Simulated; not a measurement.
The relaxed structure here is a generated cell of Y2Ge: the first start was made by placing the elements on the sites of a structure type, and the end was not matched to a known phase here, so it may be hypothetical.

The end point of a relaxation of Y2Ge. Space group P-62m (No. 189), AFLOW prototype A2B_hP9_189_fg_bc (C22, as in Fe2P). These are r2SCAN (plane waves to 500 eV, PAW, scalar-relativistic) values and carry that method's errors.

```cif
data_Ge3Y6
_chemical_formula_sum 'Y6 Ge3'
_space_group_name_H-M_alt 'P 1'
_space_group_IT_number 1
_cell_length_a 7.92023
_cell_length_b 7.92023
_cell_length_c 4.26687
_cell_angle_alpha 90.000
_cell_angle_beta 90.000
_cell_angle_gamma 120.000
loop_
_space_group_symop_operation_xyz
  'x, y, z'
loop_
_atom_site_label
_atom_site_type_symbol
_atom_site_fract_x
_atom_site_fract_y
_atom_site_fract_z
_atom_site_occupancy
Y1 Y 0.26615 0.00000 0.00000 1
Y2 Y 0.00000 0.26615 0.00000 1
Y3 Y 0.73385 0.73385 0.00000 1
Y4 Y 0.59940 0.00000 0.50000 1
Y5 Y 0.00000 0.59940 0.50000 1
Y6 Y 0.40060 0.40060 0.50000 1
Ge1 Ge 0.00000 0.00000 0.50000 1
Ge2 Ge 0.33333 0.66667 0.00000 1
Ge3 Ge 0.66667 0.33333 0.00000 1
```

For Y2Ge, the volume per atom comes out as 25.76 Å³. The band gap is no gap (metallic) and the density of states at the Fermi level is about 1.2 states/eV/atom (0.05 eV Fermi–Dirac broadening, 7×7×11 k-mesh). The shortest distances is Ge–Y 2.94 Å; Y–Y 3.39 Å. The k-mesh is 7×7×11.

Band energies at high-symmetry points (eV from the Fermi level; labels of this space group; no spin-orbit coupling), from −5 eV up to 2.3 eV:

```csv
point,energies
Γ,-3.25 -3.25 -2.99 -2.99 -1.68 -1.68 -1.67 -1.37 -1.19 -0.01 -0.01 0.15 0.23 0.23 0.23 1.01 1.01 1.86 1.86 2.03
M,-3.94 -3.54 -3.40 -2.23 -1.90 -1.42 -1.41 -0.97 -0.76 -0.68 -0.50 -0.32 0.65 0.82 1.10 1.41 1.42 1.62 1.96 2.06
K,-3.76 -3.67 -3.67 -1.99 -1.99 -1.41 -1.34 -0.86 -0.86 -0.58 -0.37 -0.37 0.48 0.81 0.81 1.43 1.43 1.54 1.92
A,-3.65 -3.02 -2.40 -2.40 -2.27 -2.19 -2.19 -1.82 -1.82 -0.48 -0.48 -0.25 -0.25 0.24 0.37 0.37 1.47 1.81 1.89 1.89
L,-3.67 -3.48 -3.11 -2.31 -1.99 -1.92 -1.86 -1.85 -1.67 -0.25 -0.07 0.02 0.05 0.05 0.09 0.28 1.51 1.83 1.84 1.89
H,-3.73 -3.32 -3.32 -2.15 -2.15 -1.88 -1.85 -1.85 -1.61 -0.31 0.02 0.02 0.05 0.09 0.09 0.36 1.73 1.73 1.74 1.74
```

No spin polarisation in the result.

The run could not lose the symmetry of its start; a randomly shaken copy of 9 atoms returns to this structure.
